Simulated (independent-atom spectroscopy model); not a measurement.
## X-ray reflectivity of Ag / LiNbO₃ / Be / Ni / GaN

Model calculation of the specular X-ray reflectivity by Parratt recursion with Névot-Croce roughness and Henke factors; no beam divergence or background; θ is the grazing angle of incidence, not 2θ. Photon energy 8047.8 eV; layers from the top.

```
 layer  density (g/cm³)  thickness (nm)  roughness of its top (nm)
    Ag             9.91            5.95                       0.62
LiNbO₃             4.34            5.28                       0.62
    Be             1.74            40.1                       0.42
    Ni             8.06            39.4                       0.42
   GaN             6.15       substrate                       0.29
```

(θ (°), log₁₀ R): (0.060, -0.01), (0.070, -0.01), (0.080, -0.02), (0.090, -0.02), (0.100, -0.02), (0.110, -0.02), (0.120, -0.02), (0.130, -0.03), (0.140, -0.03), (0.150, -0.03), (0.160, -0.04), (0.170, -0.04), (0.180, -0.04), (0.190, -0.05), (0.200, -0.10), (0.210, -0.05), (0.220, -0.05), (0.230, -0.06), (0.240, -0.07), (0.250, -0.27), (0.260, -0.06), (0.270, -0.07), (0.280, -0.08), (0.290, -0.09), (0.300, -0.11), (0.310, -0.23), (0.320, -0.08), (0.330, -0.08), (0.340, -0.10), (0.350, -0.12), (0.360, -0.16), (0.370, -0.30), (0.380, -0.80), (0.390, -0.22), (0.400, -0.26), (0.410, -0.23), (0.420, -0.31), (0.430, -0.51), (0.440, -0.68), (0.450, -0.86)

The reflectivity stays below one half from 0.42° on. Away from its ends the grid shows 5 minima deeper than 0.02 in log₁₀ R, and log₁₀ R is -0.9 at 0.45°.
